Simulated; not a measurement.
The relaxed structure here is a generated cell of Ru: the first start was made by placing the elements on the sites of a structure type, and the end was not matched to a known phase here, so it may be hypothetical. Known forms of Ru include space group No. 194.

One stationary structure of Ru. The numbers are results of PBEsol (plane waves to 420 eV, PAW, scalar-relativistic), not measurements.

```xyz
2
Lattice="0.0000 2.6952 2.6952 2.6952 0.0000 2.6952 2.6952 2.6952 0.0000" Properties=species:S:1:pos:R:3 pbc="T T T"
Ru     4.0429     4.0429     4.0429
Ru     2.6952     2.6952     2.6952
```

Q: Determine the symmetry and give the standard cell with its independent sites.

A: Space group Fd-3m, origin choice 1 (No. 227); a = 5.390 Å, b = 5.390 Å, c = 5.390 Å, α = 90.00°, β = 90.00°, γ = 90.00°

```csv
atom,site,symmetry,x,y,z
Ru,8a,-43m,0.0000,0.0000,0.0000
```

This is the diamond type.

Q: Give the shortest distances between elements (the closest pairs, up to four, under 3.6 Å).

A: Ru–Ru 2.33 Å.

- Volume per atom: 19.58 Å³
- Density: 8.57 g/cm³
- Band gap: zero (metallic)
- Density of states at the Fermi level: about 0.82 states/eV/atom (0.05 eV Fermi–Dirac broadening, 15×15×15 k-mesh)

No spin polarisation in the result.

The run could not lose the symmetry of its start: the end is stationary, and may be a saddle point rather than a minimum.

All atoms sit on sites fixed by symmetry, so only the cell could relax.
